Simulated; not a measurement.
Input:

Input:
```yaml
crystal:
  lattice:
    - [3.7620497584, 0.0, 0.0]
    - [-1.8810248792, 3.2580306611, 0.0]
    - [0.0, 0.0, 11.9793474689]
  atoms:
    - { symbol: La, position: [0.0, 0.0, 0.0] }
    - { symbol: La, position: [0.0, 0.0, 0.5] }
    - { symbol: La, position: [0.3333333333, 0.6666666667, 0.25] }
    - { symbol: La, position: [0.6666666667, 0.3333333333, 0.75] }
kpoints:
  mp_grid: { grid: [13, 13, 4] }
  band_path:
    path:
      - [[0.0, 0.0, 0.0], [0.5, 0.0, 0.0], [0.3333333333, 0.3333333333, 0.0], [0.0, 0.0, 0.0], [0.0, 0.0, 0.5], [0.5, 0.0, 0.5], [0.3333333333, 0.3333333333, 0.5], [0.0, 0.0, 0.5]]  # Γ-M-K-Γ-A-L-H-A
      - [[0.5, 0.0, 0.5], [0.5, 0.0, 0.0]]  # L-M
      - [[0.3333333333, 0.3333333333, 0.5], [0.3333333333, 0.3333333333, 0.0]]  # H-K
    npoints: 12
hamiltonian:
  xc: r2scan
  dispersion: d4
  pseudopotentials: { paw: { folder: ./paw }, kind: paw }
scf:
  n_extra_bands: 8
  convergence: { dr2_threshold: 0.0000000001 }
  occupations: { method: gaussian, width: 0.1 }
checkpoint: { write: metal.run }
output:
  forces: true
  stress: true
  eigenvalues: true
  cutoff_correction: 700 eV
  dos:
    e_range: [-15.0, 12.0]
    de: 0.05
    nscf_kmesh: { grid: [19, 19, 6] }
    projected: { site_lists: { cell: [La] } }
```

Output (shortened):

```
La: projections on atomic orbitals take those of the free atom [Kr 4d10] 4f0 5s2 5p6 5d1 6s2, of charge +0.00 (hamiltonian.pseudopotentials.projection_atoms) …
Pseudopotential: La, paw, valence charge 11
Functional definition: r2SCAN
Crystal: 4 atoms, lattice volume = 146.829 Å³
Basis set: ecut = 500 eV, 3655 PW (Γ), exchange–correlation on 120×120×360 points (64 copies of the dense FFT grid, shifted against one another)
Bands: 30, of which v1, the nominal top of the filled ones, is band 22 counted from 1 (21 counted from 0)
Symmetry: 24 space group operations
Space group: P63/mmc (ITA 194), of the structure as read, at distance tolerance 5.3e-5 Å
k-points: 63 of 676
iter 1 solved again at ethr=2.65e-3 eV; its pass at ethr=3.10e-3 eV (dr2=1.17e0 eV) is discarded
SCF iter   1: F=—  HF=-25060.023056 eV  |F-HF|=—  |Δ(HF+E_count)|=         —  Δρ=2.70e-2  dr2=1.18e0  dr2_τ=1.04e-2  ethr=2.65e-3  ⟨swp⟩=1.0  Hψ=12740  notcnv=0
preconditioner: auto → Kerker (q_TF=auto, 2.232 Å⁻¹)
SCF iter   2: F=—  HF=-25059.979481 eV  |F-HF|=—  |Δ(HF+E_count)|=   4.36e-2  Δρ=1.49e-2  dr2=3.66e-1  dr2_τ=8.05e-3  ethr=2.65e-3  ⟨swp⟩=4.5  Hψ=3938  notcnv=0
SCF iter   3: F=—  HF=-25059.840886 eV  |F-HF|=—  |Δ(HF+E_count)|=   1.39e-1  Δρ=1.52e-3  dr2=4.69e-3  dr2_τ=8.12e-5  ethr=8.32e-4  ⟨swp⟩=6.5  Hψ=4644  notcnv=0  defer=7
SCF iter   4: F=—  HF=-25059.845217 eV  |F-HF|=—  |Δ(HF+E_count)|=   4.33e-3  Δρ=5.30e-4  dr2=4.72e-4  dr2_τ=5.73e-6  ethr=1.07e-5  ⟨swp⟩=2.6  Hψ=4127  notcnv=0  defer=106
SCF iter   5: F=—  HF=-25059.845503 eV  |F-HF|=—  |Δ(HF+E_count)|=   2.87e-4  Δρ=1.69e-4  dr2=5.71e-5  dr2_τ=5.49e-7  ethr=1.07e-6  ⟨swp⟩=2.9  Hψ=3181  notcnv=0  defer=106
SCF iter   6: F=—  HF=-25059.845544 eV  |F-HF|=—  |Δ(HF+E_count)|=   4.11e-5  Δρ=3.69e-5  dr2=3.33e-6  dr2_τ=1.07e-7  ethr=1.30e-7  ⟨swp⟩=2.6  Hψ=3166  notcnv=0  defer=106
SCF iter   7: F=—  HF=-25059.845578 eV  |F-HF|=—  |Δ(HF+E_count)|=   3.39e-5  Δρ=1.70e-5  dr2=1.17e-6  dr2_τ=3.12e-8  ethr=7.57e-9  ⟨swp⟩=2.6  Hψ=3094  notcnv=0  defer=106
SCF iter   8: F=—  HF=-25059.845579 eV  |F-HF|=—  |Δ(HF+E_count)|=   2.13e-7  Δρ=5.36e-6  dr2=5.28e-8  dr2_τ=6.51e-10  ethr=2.67e-9  ⟨swp⟩=2.0  Hψ=2172  notcnv=0  defer=106
SCF iter  10: F=-25059.845579 eV  HF=-25059.845579 eV  |F-HF|=8.37e-11  |Δ(HF+E_count)|=  6.55e-10  Δρ=2.52e-7  dr2=7.35e-11  dr2_τ=1.85e-12  ethr=1.00e-12  ⟨swp⟩=14.9  Hψ=13904  notcnv=0
SCF 1 converged in 10 iterations: F = -25059.845579 eV  dr2 = 7.35e-11
NSCF: frozen V_eff on 111 k-points
NSCF: frozen V_eff on 160 k-points
SCF converged after 10 iterations
Free energy (F): -25059.845579 eV
Harris-Foulkes:  -25059.845579 eV  (|F-HF|=8.37e-11)
Internal energy: -25059.815268 eV  (E = F + TS)
E sigma→0 (E₀):  -25059.830423 eV
Entropy (-TS):   -0.030311 eV (-7.578 meV/atom)
Estimated correction to a cutoff of 700 eV: -0.003562 eV
Fermi energy:    11.241817 eV
--- Per-component energies (eV) ---
  E_band       = -199.971710
  E_kinetic    = 745.163290
  E_local      = -1253.348071  (includes V_loc(G=0)·N_el)
  E_nonlocal   = 341.263758
  E_hartree    = 424.671911
  E_xc         = -538.079184
  E_vxc        = -628.078405  (∫ρ·V_xc dr)
  E_paw        = -21751.287368  (= ΣΔE_a)
  E_vpaw       = -286.704220  (= ΣTr[D̂ρ^β])
  E_aug_tail   = -0.000002  (compensation charges beyond the density's cutoff)
  E_vtau       = 32.388192  (kinetic-family band-sum trace: ∫τ·v_τ [+ j·A + Jᵃ·Aᵃ] dr)
  E_ewald      = -3028.125148
  E_disp       = -0.347347  (pairwise vdW)
  E_core_change = 0.272892  (= ΣΔE_core)
  E_smearing   = -0.030311  (= −TS)
  E_closure    = 0.000000  (closes the sum)
  Σ components = -25059.845579   (vs F -25059.845579, Δ=0.00e0)
  [band-id]    e_kinetic+e_local+e_nonlocal+2·e_hartree+e_vxc+e_vpaw+e_augmentation_tail+e_vtau = -199.971635   (vs E_band -199.971710, Δ=7.42e-5)
--- Forces (eV/Å), atoms counted from 1 ---
  atom   1  La     0.00000000     0.00000000     0.00000000
  atom   2  La     0.00000000     0.00000000     0.00000000
  atom   3  La     0.00000000     0.00000000     0.00000000
  atom   4  La     0.00000000     0.00000000     0.00000000
  max |Σ_I F_I| component: 0.00e0 eV/Å
--- Stress (GPa, compression-positive) ---
        0.000507       0.000000       0.000000
        0.000000       0.000507       0.000000
        0.000000       0.000000       0.002099
  P = ⅓ Tr σ = 0.0010 GPa (0.010 kbar)
--- Band table (eV; the first three rows and the last of 63) ---
  k-point 0: bands = ["-22.7926", "-22.6759", "-22.6664", "-22.5451", "-6.8277", "-6.0993", "-6.0887", "-5.5141", "-5.5141", "-5.4182", "-5.4182", "-5.4015", "-5.4015", "-5.3026", "-5.3026", "-5.2575", "7.9310", "9.3397", "9.3425", "9.3783", "11.7776", …
  k-point 1: bands = ["-22.7836", "-22.7184", "-22.6233", "-22.5549", "-6.7746", "-6.3847", "-5.7886", "-5.5063", "-5.5063", "-5.4508", "-5.4508", "-5.3685", "-5.3685", "-5.3260", "-5.3109", "-5.3109", "8.0620", "8.9146", "9.4098", "9.5121", "11.8835", …
  k-point 2: bands = ["-22.7576", "-22.7576", "-22.5825", "-22.5825", "-6.6212", "-6.6212", "-5.5161", "-5.5161", "-5.4841", "-5.4841", "-5.4841", "-5.4841", "-5.3341", "-5.3341", "-5.3341", "-5.3341", "8.4238", "8.4238", "9.4822", "9.4822", "12.1581", …
  k-point 62: bands = ["-22.5271", "-22.5271", "-22.5076", "-22.5076", "-6.4750", "-6.4750", "-6.4046", "-6.4046", "-6.1676", "-6.1676", "-6.0623", "-6.0623", "-5.6911", "-5.6911", "-5.6014", "-5.6014", "10.0392", "10.0392", "10.8341", "10.8341", "11.1141", …
```

Cost: roughly 2.4 core-minutes on shared cores.

Space group P6_3/mmc (dhcp (α-La type)). The cell was relaxed with r²SCAN+D4 under the symmetry of its start. The pairwise dispersion correction was not fitted to metals. Spin–orbit coupling is left out wherever it is not named.

Potentials: the earlier of the program's two PAW sets. The files were generated under PBE; for other functionals the program regenerates the frozen cores, and for LDA and PBEsol the local potential too.

The program is a plane-wave DFT code.
